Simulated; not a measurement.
Property card for MnO

MnO:
```xyz
8
Lattice="3.1581 0.0000 0.0000 0.0000 4.2910 0.0000 0.0000 0.0000 6.1127" Properties=species:S:1:pos:R:3 pbc="T T T"
Mn     0.0000     2.1455     3.9546
Mn     1.5791     0.0000     2.1581
Mn     0.0000     2.1455     0.8983
Mn     1.5791     0.0000     5.2144
O      1.5791     2.1455     5.4271
O      0.0000     0.0000     0.6856
O      0.0000     0.0000     3.7420
O      1.5791     2.1455     2.3707
```
The run is spin-polarised; directions of the spins, atom by atom: ↓ ↓ ↑ ↑ 0 0 0 0.

Space group Pmmn (No. 59); conventional cell a = 3.158 Å, b = 4.291 Å, c = 3.056 Å, α = β = γ = 90.00°.

Method: PBEsol in a plane-wave PAW code. Structure relaxed to zero pressure with the same functional. Other levels are named where they apply.

**Cell and energy**

```yaml
volume_per_atom: 10.35 Å³
density: 5.69 g/cm³
Formation energy from the elements (no fitted shifts): -1.15 eV/atom
```

**Electronic structure**

```yaml
band_gap: 0.29 eV (indirect)
valence_band_maximum: at R (k = 0.500, 0.500, 0.500 in fractions of the reciprocal vectors)
conduction_band_minimum: at Γ
smallest_direct_gap_on_the_standard_path: 0.78 eV
electron_effective_mass: 0.30, 0.30, 0.35 mₑ (principal values)
```

**Magnetism**

```yaml
magnetic_order: antiferromagnetic
net_moment: 0.00 μB per atom
```

**Mechanics**

```yaml
Bulk modulus (Birch–Murnaghan fit): 145 GPa
Pressure derivative B′: 3.7
mechanical_stability: stable (all eigenvalues of C positive)
hill_bulk_and_shear_moduli: 150 and 46.4 GPa
Young's modulus: 126 GPa
Poisson's ratio: 0.36
debye_temperature_from_the_elastic_constants: 439 K
```

**Dielectric response**

```yaml
Electronic dielectric constant ε∞ (DFPT): 9.52 (xx), 8.29 (yy), 9.15 (zz)
Born charges (a third of the trace): Mn +2.65, O -2.65 e
```

**Phonons**

```yaml
Highest zone-centre frequency (without LO–TO term): 408 cm⁻¹
zone_centre_stability: unstable, softest mode 42i cm⁻¹
```

The workflow started from a Materials Project entry (that database holds measured and hypothetical structures alike); the Crystallography Open Database copy checked does not list it. It is not the phase usual at ambient conditions (space group No. 225). The cell was relaxed with PBEsol under the symmetry of its start, as lowered by the spin order; phonons show weakly imaginary modes. The final state is antiferromagnetic, chosen from 5 collinear starts compared on coarse meshes (ties went to the first, and starts can fall back to one state), not a proven ground state. No Hubbard U is applied. Point labels and valley counts follow the cell and symmetry of the run, lower than the named group. The references are the lowest solids computed at this level, not always the standard phases (solids in place of the gases).

Potentials: the later of the program's two PAW sets.
